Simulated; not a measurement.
# HgPd under compression: one row to predict

The cell was reached from a generator's guess, though it ends in a space group that the part of the Crystallography Open Database at hand lists for this formula.

Computed with DFT PBE, scalar-relativistic, plane waves, PAW. Cutoff 420 eV, Γ-centred 14×14×12 mesh (2-atom cell), Gaussian smearing of 0.10 eV, no spin polarisation.

```cif
data_structure
_symmetry_space_group_name_H-M 'P4/mmm'
_symmetry_Int_Tables_number 123
_cell_length_a 3.0693
_cell_length_b 3.0693
_cell_length_c 3.8195
_cell_angle_alpha 90.000
_cell_angle_beta 90.000
_cell_angle_gamma 90.000
_cell_volume 35.98
loop_
_atom_site_label
_atom_site_type_symbol
_atom_site_symmetry_multiplicity
_atom_site_Wyckoff_symbol
_atom_site_fract_x
_atom_site_fract_y
_atom_site_fract_z
_atom_site_occupancy
Hg1 Hg 1 b 0.00000 0.00000 0.50000 1
Pd1 Pd 1 c 0.50000 0.50000 0.00000 1
```

The cell was set to several volumes, with shape and atoms relaxed at each where symmetry leaves them free. Pressure is positive in compression, and energies count from the lowest row. No row has a gap on its mesh.

```tsv
row	V (Å³/atom)	P (GPa)	ΔE (meV/atom)
1	15.832	21.44	125.0
2	16.372	14.36	65.2
3	16.911	?	?
4	17.451	3.86	6.3
5	17.991	0.01	0.0
6	18.531	-3.13	5.5
7	19.070	-5.66	20.5
8	19.790	-8.27	52.2
```

Question: Find B = −V·ΔP/ΔV from rows 4 and 6 and from rows 1 and 2, and from the two its slope B′ and its value B0 at zero pressure.

Answer: Rows 4 and 6 give −(17.451 + 18.531)/2 × (-3.13 − (3.86))/(18.531 − 17.451) = 116.4 GPa at a mean pressure of 0.36 GPa. Rows 1 and 2 give −(15.832 + 16.372)/2 × (14.36 − (21.44))/(16.372 − 15.832) = 211.1 GPa at a mean pressure of 17.90 GPa. So B′ = (211.1 − 116.4)/(17.90 − (0.36)) = 5.40 and B0 = 116.4 − 5.40 × (0.36) = 114.5 GPa. A third-order Birch–Murnaghan fit to all the energies gives B0 = 115.5 GPa and B′ = 5.9.

Question: Estimate the pressure and energy of row 3.

Answer: From row 5, V0 = 17.991 × (1 + (0.01)/114.5) = 17.993 Å³/atom. Murnaghan's form P = (B0/B′)·[(V0/V)^B′ − 1] gives (114.5/5.40) × [(17.993/16.911)^5.40 − 1] = 8.43 GPa; the computed pressure is 8.58 GPa, so the estimate is off by -0.15 GPa. The work of compression from row 4, with the mean of the two pressures, gives ΔE = 6.3 + (8.43 + 3.86)/2 × (17.451 − 16.911)/160.2 × 1000 = 27.0 meV/atom (1 eV/Å³ = 160.2 GPa); the computed value is 26.9 meV/atom.

These runs have no spin–orbit coupling, which can matter for Hg. All volumes keep the k mesh of the relaxed cell. A later test with randomly moved atoms came back to the same energy, though modes that don't fit the test's cell weren't probed.

Wall times, where recorded: PBE fixed-volume relaxation (7 runs, 2 atoms), 8.6 to 11 s each; PBE cell relaxation (2 runs, 2 to 4 atoms), 12 to 27 s each. They ran on one thread of Intel Xeon 6975P-C (Granite Rapids). Launch command: `dft run input.yaml --threads 1 --pin off --max-ram 2560MiB --backend cpu --events-out ev --progress --plain --runs-dir out`. Each time covers all that its run computed. The hosts were shared, and the program was a development build.
